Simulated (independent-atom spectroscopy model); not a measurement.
TeMoWSe₂S: ion backscattering

Material: TeMoWSe₂S, density 5.442 g/cm³ (from a DFT-relaxed cell). Simulated ion backscattering from a thin film (Rutherford cross sections with L'Ecuyer screening, mean atomic weights, no energy loss or resonances); ideal resolution, and atoms about as light as the ion give no peak.

Input settings:

```yaml
task: "rbs"
elements: ["Te", "Mo", "W", "Se", "S"]
counts: [1, 1, 1, 2, 1]
density: 5.442   # g/cm^3
ion: "He"
ion_energy: 2.0   # MeV
scattering_angle: 160   # deg
```

Conditions: 2 MeV ⁴He ions, scattering angle 160°.

| energy (keV) | assignment | relative intensity | kinematic factor | cross section (b/sr) |
| --- | --- | --- | --- | --- |
| 1229 | S | 4.6 | 0.6145 | 0.342 |
| 1643 | Se | 42.5 | 0.8214 | 1.58 |
| 1701 | Mo | 32.4 | 0.8505 | 2.40 |
| 1771 | Te | 49.6 | 0.8854 | 3.68 |
| 1838 | W | 100.0 | 0.9190 | 7.42 |
